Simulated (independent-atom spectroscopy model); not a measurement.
**Li₄H₄Rh: microprobe k-ratios**

Material: Li₄H₄Rh, density 2.708 g/cm³ (from a cell in the Crystallography Open Database). Simulated microprobe data: single-scattering Monte Carlo (8000 tracks, Dirac elastic cross sections, Joy-Luo stopping), k-ratios against notional pure-element standards, absorption on the way out, no fluorescence or Coster-Kronig feeding. H to Be give no line.

Beam 25 keV at normal incidence, take-off angle 52.5°.

```
 line  mass share (%)  k-ratio  k / mass fraction  escaping fraction  mean depth (nm)
Rh Lα            76.4    0.743               0.97               0.84             1200
```

Run: 0.92 s of CPU time on 1 thread of Intel(R) Xeon(R) Processor @ 2.60GHz (shared host), peak memory 0.87 GiB. The time includes the standards where they had not yet been cached.
